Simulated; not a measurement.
Cell and atoms are relaxed with the symmetry kept. Start:

```xyz
5
Lattice="-2.3390 2.3390 5.7200 2.3390 -2.3390 5.7200 2.3390 2.3390 -5.7200" Properties=species:S:1:pos:R:3 pbc="T T T"
Ba    0.0000    0.0000    0.0000
Cd    0.0000    2.3390    2.8600
Cd    2.3390    0.0000    2.8600
Ge    0.0000    0.0000    4.4312
Ge    0.0000    0.0000    7.0088
```

Computed with DFT PBEsol, scalar-relativistic, plane waves, PAW.

Cutoff 420 eV; k points 10×10×10 on the computed 5-atom cell (Γ-centred); Gaussian smearing, width 0.10 eV; no spin polarisation.

Task: What does it relax to?

Result: The volume falls by 0.76 Å³/atom to 24.28 Å³/atom, and the energy falls by 3.9 meV/atom. Final structure:
```
CELL_PARAMETERS angstrom
-2.32471 2.32471 5.61563
2.32471 -2.32471 5.61563
2.32471 2.32471 -5.61563
ATOMIC_POSITIONS crystal
Ba 0.00000 0.00000 0.00000
Cd 0.75000 0.25000 0.50000
Cd 0.25000 0.75000 0.50000
Ge 0.38667 0.38667 0.00000
Ge 0.61333 0.61333 0.00000
```

A run of the PBEsol cell relaxation behind this (5 atoms in its input) took 1.8 min on one thread of Intel Xeon 6975P-C (Granite Rapids), with a peak memory of 0.8 GiB. The host was shared, so the time is rough. The program was a development build.
